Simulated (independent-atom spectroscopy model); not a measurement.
# X-ray reflectivity of Nb / ZnSe / GaN / NiO / GaAs

Model calculation of the specular X-ray reflectivity by Parratt recursion with Névot-Croce roughness and Henke factors; no beam divergence or background; θ is the grazing angle of incidence, not 2θ. Photon energy 8047.8 eV; layers from the top.

| layer | density (g/cm³) | thickness (nm) | roughness of its top (nm) |
| --- | --- | --- | --- |
| Nb | 7.67 | 23.9 | 0.63 |
| ZnSe | 5.14 | 8.33 | 0.23 |
| GaN | 6.1 | 35.5 | 0.35 |
| NiO | 6.59 | 2.57 | 0.63 |
| GaAs | 5.32 | substrate | 0.2 |

(θ (°), log₁₀ R): (0.060, -0.01), (0.070, -0.01), (0.080, -0.01), (0.090, -0.01), (0.100, -0.01), (0.110, -0.02), (0.120, -0.02), (0.130, -0.02), (0.140, -0.02), (0.150, -0.02), (0.160, -0.03), (0.170, -0.03), (0.180, -0.03), (0.190, -0.03), (0.200, -0.03), (0.210, -0.04), (0.220, -0.04), (0.230, -0.04), (0.240, -0.04), (0.250, -0.05), (0.260, -0.05), (0.270, -0.06), (0.280, -0.06), (0.290, -0.07), (0.300, -0.07), (0.310, -0.08), (0.320, -0.09), (0.330, -0.10), (0.340, -0.12), (0.350, -0.13), (0.360, -0.17), (0.370, -0.20), (0.380, -0.27), (0.390, -0.41), (0.400, -0.62), (0.410, -0.87), (0.420, -1.19), (0.430, -1.13), (0.440, -0.92), (0.450, -0.89)

The reflectivity stays below one half from 0.39° on. Away from its ends the grid shows 1 minimum deeper than 0.02 in log₁₀ R, and log₁₀ R is -0.9 at 0.45°.
